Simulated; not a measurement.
CmP2 in the fluorite structure

Computed with an electronic-structure code (plane waves, PAW, 420 eV cutoff): LDA, scalar-relativistic, collinear spin, Γ-centred 8×8×8 mesh, 0.05 eV Gaussian smearing; PAW files: the program's generated set soft_2.

```cif
data_structure
_symmetry_space_group_name_H-M 'Fm-3m'
_symmetry_Int_Tables_number 225
_cell_length_a 6.8251
_cell_length_b 6.8251
_cell_length_c 6.8251
_cell_angle_alpha 90.000
_cell_angle_beta 90.000
_cell_angle_gamma 90.000
_cell_volume 317.92
loop_
_atom_site_label
_atom_site_type_symbol
_atom_site_symmetry_multiplicity
_atom_site_Wyckoff_symbol
_atom_site_fract_x
_atom_site_fract_y
_atom_site_fract_z
_atom_site_occupancy
Cm1 Cm 4 a 0.00000 0.00000 0.00000 1
P1 P 8 c 0.25000 0.75000 0.75000 1
```

The structure was built from a prototype; whether the compound forms in it isn't claimed.

Magnetic state: ferromagnetic, site spin moments Cm 6.41; P -0.12 μB.

The pressure at this geometry is -11.1 GPa.

**Question.** Which orbitals carry the states at the Fermi level, and how many states are there?

**Answer.** Within 0.1 eV of it: P 3p 64 %, Cm 5f 21 %, Cm 6d 12 % (shares among the projected shells; no valence p shell of Cm is among them). The density of states at the Fermi level is about 3.5 states/eV per cell, averaged over 0.3 eV.

Density of states (tetrahedra, averaged over 0.4 eV; states/eV per cell of 3 atoms; energy in eV from the Fermi level; projections on Löwdin-orthogonalised atomic orbitals, summed over sites):

```
    E  total  P 3p  Cm 5f up  Cm 5f down  Cm 6d up  Cm 6d down
-7.65    0.0   0.0       0.0         0.0       0.0         0.0
-7.25    0.0   0.0       0.0         0.0       0.0         0.0
-6.85    0.0   0.0       0.0         0.0       0.0         0.0
-6.45    0.0   0.0       0.0         0.0       0.0         0.0
-6.05    0.0   0.0       0.0         0.0       0.0         0.0
-5.65    0.0   0.0       0.0         0.0       0.0         0.0
-5.25    0.0   0.0       0.0         0.0       0.0         0.0
-4.85    0.0   0.0       0.0         0.0       0.0         0.0
-4.45    0.0   0.0       0.0         0.0       0.0         0.0
-4.05    0.6   0.4       0.0         0.0       0.0         0.0
-3.65    1.0   0.6       0.0         0.0       0.0         0.0
-3.25    1.1   0.7       0.1         0.0       0.1         0.0
-2.85    5.4   3.2       0.9         0.0       0.7         0.4
-2.45    9.9   2.8       6.0         0.0       0.3         0.5
-2.05   10.6   1.5       8.4         0.1       0.2         0.3
-1.65    3.0   1.4       1.0         0.0       0.2         0.1
-1.25    1.9   1.2       0.3         0.1       0.1         0.1
-0.85    2.1   1.4       0.1         0.2       0.1         0.1
-0.45    2.7   1.8       0.2         0.3       0.2         0.1
-0.05    3.4   2.2       0.1         0.6       0.3         0.1
 0.35    3.7   2.5       0.1         0.4       0.3         0.3
 0.75    1.0   0.7       0.1         0.0       0.1         0.0
 1.15    9.0   0.6       0.0         8.0       0.1         0.1
 1.55    6.8   0.7       0.0         5.7       0.1         0.1
 1.95    2.2   0.6       0.0         1.2       0.1         0.1
 2.35    1.4   0.4       0.0         0.4       0.4         0.1
 2.75    2.4   0.3       0.0         0.1       1.5         0.1
 3.15    2.4   0.3       0.0         0.0       1.2         0.5
 3.55    2.5   0.2       0.0         0.0       0.6         1.3
 3.95    1.4   0.1       0.0         0.0       0.0         1.1
 4.35    1.2   0.1       0.0         0.0       0.2         0.6
 4.75    1.9   0.2       0.0         0.0       0.8         0.1
 5.15    1.7   0.3       0.0         0.0       0.4         0.3
 5.55    2.9   0.5       0.0         0.0       0.6         0.8
 5.95    2.9   0.7       0.0         0.0       0.6         0.7
```

Without a U the 5f levels of Cm lie too near the Fermi level, so their share of the states there, and what hangs on it, is overstated. No spin–orbit coupling, a notable omission for heavy elements. The run wasn't fully tested for a lower electronic state. Site moments are of spin, integrated over atomic spheres. Only parallel moments were tried, so the real magnetic order may be another.

The run behind this (3 atoms in its input, 3 SCF iterations) needed 13 s (wall time) on 4 threads (processor not recorded). The program was a development build.
